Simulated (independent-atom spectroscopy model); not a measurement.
**X-ray reflectivity of Si₃N₄ / Bi₂Se₃ / WS₂ / In₂O₃ / SiC**

Model calculation of the specular X-ray reflectivity by Parratt recursion with Névot-Croce roughness and Henke factors; no beam divergence or background; θ is the grazing angle of incidence, not 2θ. Photon energy 8047.8 eV; layers from the top.

```
 layer  density (g/cm³)  thickness (nm)  roughness of its top (nm)
 Si₃N₄             3.03            15.1                       0.77
Bi₂Se₃             6.75            27.5                       0.79
   WS₂             6.46            1.95                       0.65
 In₂O₃             7.03            4.37                       0.65
   SiC             3.21       substrate                        0.5
```

| θ (°) | log₁₀ R |
| --- | --- |
| 0.07 | 0.00 |
| 0.09 | -0.01 |
| 0.11 | -0.01 |
| 0.13 | -0.01 |
| 0.15 | -0.01 |
| 0.17 | -0.01 |
| 0.19 | -0.02 |
| 0.21 | -0.02 |
| 0.23 | -0.03 |
| 0.25 | -0.04 |
| 0.27 | -0.07 |
| 0.29 | -0.16 |
| 0.31 | -0.44 |
| 0.33 | -0.64 |
| 0.35 | -0.83 |
| 0.37 | -0.89 |
| 0.39 | -0.88 |
| 0.41 | -1.43 |
| 0.43 | -1.53 |
| 0.45 | -1.37 |
| 0.47 | -1.82 |
| 0.49 | -3.10 |
| 0.51 | -2.40 |
| 0.53 | -2.75 |
| 0.55 | -2.59 |
| 0.57 | -1.98 |
| 0.59 | -1.94 |
| 0.61 | -2.43 |
| 0.63 | -3.11 |
| 0.65 | -2.25 |
| 0.67 | -2.09 |
| 0.69 | -2.36 |
| 0.71 | -3.31 |
| 0.73 | -3.50 |
| 0.75 | -2.91 |
| 0.77 | -3.08 |
| 0.79 | -3.51 |
| 0.81 | -3.12 |
| 0.83 | -2.97 |
| 0.85 | -3.29 |
| 0.87 | -4.25 |
| 0.89 | -3.29 |
| 0.91 | -2.96 |
| 0.93 | -3.05 |
| 0.95 | -3.54 |
| 0.97 | -4.27 |
| 0.99 | -3.67 |
| 1.01 | -3.57 |
| 1.03 | -3.96 |
| 1.05 | -4.73 |
| 1.07 | -4.18 |
| 1.09 | -4.15 |
| 1.11 | -5.13 |
| 1.13 | -4.44 |
| 1.15 | -3.78 |
| 1.17 | -3.67 |
| 1.19 | -3.97 |
| 1.21 | -5.02 |
| 1.23 | -4.36 |
| 1.25 | -3.91 |

The reflectivity stays below one half from 0.31° on. Away from its ends the grid shows 11 minima deeper than 0.02 in log₁₀ R, and log₁₀ R is -3.9 at 1.25°.
